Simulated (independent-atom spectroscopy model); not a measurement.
Calculated thin-foil intensities (RBEB ionisation, xraylib yields and rates) for an ideal detector. Only a fixed set of main lines is modelled (Kα, Kβ; from Sc Lℓ, Lη, Lα, Lβ1-4,6,15, Lγ1-3; from Gd Mα and Mβ, which are rough), and Siegbahn partners within 80 eV are merged at their weighted mean. Lines under 0.5 % are left out. Conditions: 200 keV beam, spectrum up to 20 keV.

Question: Every element of the compound shows at least one peak. Which elements are present, and in what ratio?

| energy (keV) | relative intensity |
| --- | --- |
| 0.183 | 9.0 |
| 0.446 | 1.5 |
| 0.511 | 5.9 |
| 0.518 | 2.0 |
| 0.590 | 0.52 |
| 0.678 | 7.3 |
| 0.693 | 1.9 |
| 0.776 | 83.1 |
| 0.791 | 23.8 |
| 0.866 | 4.6 |
| 4.950 | 15.6 |
| 5.427 | 2.1 |
| 6.925 | 100.0 |
| 7.649 | 13.5 |

In this model the signal per atom, relative to the largest, is 0.289 for the peak at 0.183, 1.00 for the peak at 4.950, 0.962 for the peak at 6.925.

Answer: V₃Co₂₀B₆. Assignments: 0.183 B Kα1,2, 0.446 V Lℓ, 0.511 V Lα1,2, 0.518 V Lβ1, 0.590 V Lβ3,4, 0.678 Co Lℓ, 0.693 Co Lη, 0.776 Co Lα1,2, 0.791 Co Lβ1, 0.866 Co Lβ3,4, 4.950 V Kα1,2, 5.427 V Kβ1,3, 6.925 Co Kα1,2, 7.649 Co Kβ1,3. Intensity over signal per atom gives B 9.0/0.289 ≈ 31, V 15.6/1.00 ≈ 16, Co 100.0/0.962 ≈ 100, in the ratio 6 : 3 : 20.
